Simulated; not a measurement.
Here is the system:

TaNO:
```cif
data_N4O4Ta4
_chemical_formula_sum 'Ta4 N4 O4'
_space_group_name_H-M_alt 'P 1'
_space_group_IT_number 1
_cell_length_a 4.95308
_cell_length_b 5.02311
_cell_length_c 5.17240
_cell_angle_alpha 90.000
_cell_angle_beta 99.836
_cell_angle_gamma 90.000
loop_
_space_group_symop_operation_xyz
  'x, y, z'
loop_
_atom_site_label
_atom_site_type_symbol
_atom_site_fract_x
_atom_site_fract_y
_atom_site_fract_z
_atom_site_occupancy
Ta1 Ta 0.29415 0.45374 0.71555 1
Ta2 Ta 0.70585 0.54626 0.28445 1
Ta3 Ta 0.70585 0.95374 0.78445 1
Ta4 Ta 0.29415 0.04626 0.21555 1
N1 N 0.44129 0.74401 0.98049 1
N2 N 0.55871 0.25599 0.01951 1
N3 N 0.55871 0.24401 0.51951 1
N4 N 0.44129 0.75599 0.48049 1
O1 O 0.06257 0.32673 0.34637 1
O2 O 0.93743 0.67327 0.65363 1
O3 O 0.93743 0.82673 0.15363 1
O4 O 0.06257 0.17327 0.84637 1
```

This is the PBEsol-relaxed structure.

### Question
All from the unnamed program at the PBEsol level (PAW), unless another level is named. Estimate the band gap.

### Answer
1.87 eV (indirect).

### Question
Predict the gap with spin–orbit coupling.

### Answer
1.86 eV.

### Question
Next, the HSE06 gap on the PBEsol cell?

### Answer
3.11 eV.

### Question
What about the hole effective mass with spin–orbit coupling?

### Answer
0.61, 1.4, 9.9 mₑ (principal values).

### Question
Next, the smallest direct gap on the standard path?

### Answer
2.12 eV.

### Question
Next, the weight of the conduction-edge state by species (Voronoi cells)?

### Answer
Ta 64 %, N 24 %, O 12 %.

Space group P2_1/c. The first step of the workflow began from a Materials Project structure, measured or hypothetical; the Crystallography Open Database files this formula in space group No. 14, but the cells were not matched. Whether it is the stable phase at ambient conditions was not checked. The PBEsol relaxation kept the symmetry of its start; whether a distortion lowers the energy is not shown. No spin polarisation was allowed. Spin–orbit coupling is left out wherever it is not named.

Potentials: the later of the program's two PAW sets.
